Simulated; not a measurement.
LiBeSb:
```
LiBeSb
1.0
    4.16137     0.00000     0.00000
   -2.08069     3.60385     0.00000
    0.00000     0.00000     6.77125
Li Be Sb
2 2 2
Direct
  0.00000   0.00000   0.65457
  0.00000   0.00000   0.15457
  0.66667   0.33333   0.50600
  0.33333   0.66667   0.00600
  0.66667   0.33333   0.88944
  0.33333   0.66667   0.38944
```

Relaxed with r²SCAN. Special points in fractions of this cell's reciprocal vectors: Γ (0.000, 0.000, 0.000); M (0.500, 0.000, 0.000); K (0.333, 0.333, 0.000); A (0.000, 0.000, 0.500); L (0.500, 0.000, 0.500); H (0.333, 0.333, 0.500).

**Question.** List the band energies nearest the valence-band maximum at these points for the unnamed program at the r²SCAN level (PAW).

**Answer.** In eV from the valence-band maximum; about four levels below and three above (degenerate sets whole), none deeper than 8.9 eV; points with the same levels are listed once.

```
k                          below                above
-  -----------------------------  -------------------
Γ   -1.51 -1.51 -0.11 -0.11 0.00       1.51 1.51 1.91
M        -4.59 -3.46 -2.65 -1.51       1.13 2.14 2.55
K  -5.00 -5.00 -3.89 -3.59 -3.59       1.50 4.74 4.74
A        -0.92 -0.92 -0.92 -0.92  2.33 2.33 2.33 2.33
L        -2.72 -2.72 -2.40 -2.40  1.67 1.67 1.89 1.89
H        -4.65 -4.65 -1.79 -1.79  1.80 1.80 3.58 3.58
```

Space group P6_3mc. The workflow started from a Materials Project entry (that database holds measured and hypothetical structures alike); the Crystallography Open Database files this formula in space group No. 186, but the cells were not matched. Its standing as an ambient phase is unchecked. The r²SCAN relaxation kept the symmetry of its start; of distortions, only those at the zone centre were tested. Scalar-relativistic: spin–orbit coupling is off unless named, which matters more the heavier the elements.

Potentials: the later of the program's two PAW sets.
